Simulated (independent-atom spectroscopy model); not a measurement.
**Sr₃CaMn₂O₈: electron backscattering and penetration**

Material: Sr₃CaMn₂O₈, density 4.93 g/cm³ (from a DFT-relaxed cell). Monte Carlo simulation with 6000 electron tracks, free-atom Dirac elastic cross sections and the Joy-Luo stopping power; no straggling, secondaries or channelling.

Beam tilt 60° from the normal.

```
beam (keV)  backscatter coefficient  mean exit energy / beam energy  depth holding 99 % of tracks (nm)  median deposition depth (nm)  radius holding 90 % of exits (nm)
         2                     0.43                            0.71                                 41                           9.5                                 27
        30                     0.47                            0.77                               3300                           880                               2100
        50                     0.48                            0.77                               7700                          2100                               5100
```

Run: 2.3 s of CPU time on 1 thread of Intel(R) Xeon(R) Processor @ 2.60GHz (shared host), peak memory 0.87 GiB.
